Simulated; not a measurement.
# From formation energies to a reaction energy: Sr3Bi

Method: DFT PBE, scalar-relativistic, plane waves, PAW. Settings: cutoff 420 eV, Γ-centred meshes spaced at most about 0.3 Å⁻¹, and about 0.25 Å⁻¹ or finer for metals (2π included), Gaussian smearing. No spin polarisation.

Energies over the elements count from the elements' standard structures at the same level, with no fitted energy shifts.

Temperature and zero-point effects are left out. Spin–orbit coupling, which can matter for Bi, is left out.

A trial structure of Sr3Bi (reached from: Na3Ag type (Fm-3m); relaxed: space group Fm-3m (No. 225), a = 8.790 Å) has a formation energy of -0.261 eV/atom. At its composition the lowest mixture among the elements and 7 reference phases computed alike (others may be missing) consists of these:

```csv
phase,source,ΔE_f (eV/atom)
Sr (solid),element,0.000
Sr5Bi3 (P6_3/mcm),Materials Project,-0.887
```

Problem. Write the balanced decomposition and find its energy per atom, per formula unit and per mole of formula units.

Solution. Balancing Sr and Bi gives 3 Sr3Bi → 4 Sr + Sr5Bi3. The left side holds 12 atoms, and the products take 4/12 (Sr) and 8/12 (Sr5Bi3) of them. The mixture therefore lies at 4/12 × (0.000) + 8/12 × (-0.887) = -0.591 eV/atom. The reaction energy is -0.591 − (-0.261) = -0.330 eV/atom. Times 4 atoms that is -1.320 eV per Sr3Bi, and times 96.485 it is -127 kJ per mole of Sr3Bi. Decomposition is downhill, so the trial structure is unstable against this mixture.
